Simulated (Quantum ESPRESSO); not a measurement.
Field gradients of PNO from a PBE PAW density (pw.x of a modified build of Quantum ESPRESSO, JTH datasets) with the all-electron reconstruction of Petrilli and co-workers, 25 Ha, k-mesh 6×6×4 through Γ:

```xyz
9
Lattice="4.7836 0.0000 0.0000 -2.3918 4.1427 0.0000 0.0000 0.0000 5.2812" Properties=species:S:1:pos:R:3 pbc="T T T"
P      3.6114     1.9136     1.7332
P      1.3207     2.1707     5.2540
P      2.2433     0.0584     3.4936
N      1.2344     1.0795     4.1307
N      3.2315     0.5292     2.3703
N      2.7095     2.5340     0.6099
O     -1.0221     2.9840     2.9381
O      0.3187     1.7656     1.1777
O      0.7034     3.5359     4.6986
```
Geometry: a computed entry of the Materials Project; it was not checked against measured cells. It is PNO in P3₂; whether this form has been observed was not checked. Stability against distortions was not tested. Forces on the atoms reach 0.13 eV/Å at this level.

Vzz is the sum of three terms, each taken along its main axis: the smooth valence density, the ions (nucleus and frozen core) with the augmentation charges of all other spheres, and the all-electron minus smooth density in the atom's own sphere. The split hangs on the datasets.  Cores are frozen. Against all-electron runs on small test molecules, this scheme's |Vzz| missed by under 1 % on N, −2 to +6 % on O. P had no test against all-electron runs.

```csv
site,smooth valence density,ions and other spheres,own sphere,Vzz (a.u.)
"P (atoms 1, 2, 3)",-0.156,0.058,[?],[?]
"N (atoms 4, 5, 6)",-0.413,0.721,[?],[?]
"O (atoms 7, 8, 9)",-0.346,0.722,[?],[?]
```

Q: Fill in the missing entries.

A: 
- P (atoms 1, 2, 3), own sphere: -0.618
- P (atoms 1, 2, 3), Vzz (a.u.): -0.715
- N (atoms 4, 5, 6), own sphere: 0.327
- N (atoms 4, 5, 6), Vzz (a.u.): 0.636
- O (atoms 7, 8, 9), own sphere: 1.156
- O (atoms 7, 8, 9), Vzz (a.u.): 1.532
